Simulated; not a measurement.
As:
```
As
1.0
    5.64431     0.00000     0.00000
    0.00000     5.64431     0.00000
    0.00000     0.00000    32.00000
As
6
Direct
  0.00000   0.00000   0.50000
  0.50000   0.50000   0.50000
  0.15351   0.65351   0.54142
  0.84649   0.34649   0.54142
  0.34649   0.15351   0.45858
  0.65351   0.84649   0.45858
```
The layer is periodic in x and y and isolated along z.

Relaxed with r²SCAN+D4. Special points in fractions of this cell's reciprocal vectors: M (0.500, 0.500, 0.000); Γ (0.000, 0.000, 0.000); X (0.000, 0.500, 0.000).

Task: List the band energies nearest the Fermi level at these points for the unnamed program at the r²SCAN+D4 level (PAW).

Result: In eV from the Fermi level; about four levels below and three above (degenerate sets whole), none deeper than 8.9 eV; points with the same levels are listed once.

```csv
k,below,above
M,-2.72 -2.72 -0.28 -0.28,1.35 1.35 2.24 2.24
Γ,-2.85 -2.85 -2.61 -1.13 -0.37,0.58 0.58 1.79
X,-3.87 -3.87 -1.89 -1.89,0.30 0.30 0.91 0.91
```

Space group P-42_1m. The layer was typed in or built on a layer type; whether it exists free-standing was not checked. The r²SCAN+D4 relaxation kept the symmetry of its start; whether a distortion lowers the energy is not shown. Spin–orbit coupling is left out wherever it is not named.

Potentials: the later of the program's two PAW sets.
